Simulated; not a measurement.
One stationary structure of NiSb. Space group P6₃/mmc (No. 194), NiAs type. Method: PBE (plane waves to 420 eV, PAW, scalar-relativistic).

Space group P6₃/mmc (No. 194); a = 3.9759 Å, b = 3.9759 Å, c = 5.1600 Å, α = 90.00°, β = 90.00°, γ = 120.00°

```tsv
atom	site	symmetry	x	y	z
Ni	2a	-3m.	0.0000	0.0000	0.0000
Sb	2c	-6m2	0.3333	0.6667	0.2500
```

Q: Estimate the magnetic moment that PBE returns for this input.

A: Zero (the starting moments vanished).

No spin polarisation in the result: the starting moments vanished. A magnetic state may lie lower.

The run could not lose the symmetry of its start; a randomly shaken copy of 4 atoms returns to this structure.

All atoms sit on sites fixed by symmetry, so only the cell could relax.
